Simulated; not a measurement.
Li2Te:
```xyz
3
Lattice="0.0000 3.2222 3.2222 3.2222 0.0000 3.2222 3.2222 3.2222 0.0000" Properties=species:S:1:pos:R:3 pbc="T T T"
Li     1.6111     1.6111     1.6111
Li     4.8332     4.8332     4.8332
Te     0.0000     0.0000     0.0000
```

Relaxed with PBEsol.

### Question
Give the optical modes at the zone centre with their infrared activity from DFPT, plane-wave PAW PBEsol.

### Answer
Transverse frequencies, without the LO–TO term; a row sums one degenerate level.

```csv
ω (cm⁻¹),degeneracy,IR ((D/Å)²/amu),activity,symmetry
259,3,20.60,IR,T1u
305,3,0.00,IR-inactive,T2g
```

### Question
How high does the top mode go among those that the LO–TO term moves?

### Answer
332 cm⁻¹ for q along x.

Space group Fm-3m (anti-fluorite). The PBEsol relaxation kept the symmetry of its start; of distortions, only those at the zone centre were tested. Spin–orbit coupling is left out wherever it is not named.

Potentials: the later of the program's two PAW sets.
